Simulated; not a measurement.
A starting guess for Tl:

```yaml
crystal:
  lattice:
    - [3.46000, 0.00000, 0.00000]
    - [-1.73000, 2.99645, 0.00000]
    - [0.00000, 0.00000, 5.53254]
  atoms:
    - { symbol: Tl, position: [0.33333, 0.66667, 0.75000] }
    - { symbol: Tl, position: [0.66667, 0.33333, 0.25000] }
```

Q: What pressure does DFT-PBEsol with PAW potentials find here?

A: -0.1 GPa.

Q: Cell and atoms are relaxed under the start's symmetry. What changes?

A: The volume shrinks by 0.5 % and the energy changes by 0 meV/atom; space group P6_3/mmc. Structure at the end of this first relaxation, on a coarse k-mesh:
```yaml
crystal:
  lattice:
    - [3.44703, 0.00000, 0.00000]
    - [-1.72352, 2.98522, 0.00000]
    - [0.00000, 0.00000, 5.54591]
  atoms:
    - { symbol: Tl, position: [0.33333, 0.66667, 0.75000] }
    - { symbol: Tl, position: [0.66667, 0.33333, 0.25000] }
```

The PBEsol relaxation kept the symmetry of its start. Spin–orbit coupling is left out wherever it is not named.

Potentials: the later of the program's two PAW sets.
